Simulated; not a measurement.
Input:

Y₂C:
```cif
data_CY2
_chemical_formula_sum 'C1 Y2'
_space_group_name_H-M_alt 'P 1'
_space_group_IT_number 1
_cell_length_a 6.48494
_cell_length_b 6.48494
_cell_length_c 6.48494
_cell_angle_alpha 32.295
_cell_angle_beta 32.295
_cell_angle_gamma 32.295
loop_
_space_group_symop_operation_xyz
  'x, y, z'
loop_
_atom_site_label
_atom_site_type_symbol
_atom_site_fract_x
_atom_site_fract_y
_atom_site_fract_z
_atom_site_occupancy
C1 C 0.00000 0.00000 0.00000 1
Y1 Y 0.26021 0.26021 0.26021 1
Y2 Y 0.73979 0.73979 0.73979 1
```

This is the PBE-relaxed structure.

**Question.** All from PBE in a plane-wave PAW code, unless another level is named. Predict the electronic character.

**Answer.** metallic (no gap).

**Question.** Give the formation energy from the elements (no fitted shifts).

**Answer.** -0.31 eV/atom.

**Question.** Next, the density of states at the Fermi level?

**Answer.** 1.2 states/eV per atom (mean over ±0.08 eV).

Space group R-3m. The workflow started from an entry of the Crystallography Open Database (COD). Whether it is the stable phase at ambient conditions was not checked. Symmetry was held in the PBE relaxation; its stability against distortions is not shown here. No spin polarisation was allowed. The references are the lowest solids computed at this level, not always the standard phases. Spin–orbit coupling is left out wherever it is not named.

Potentials: the later of the program's two PAW sets.
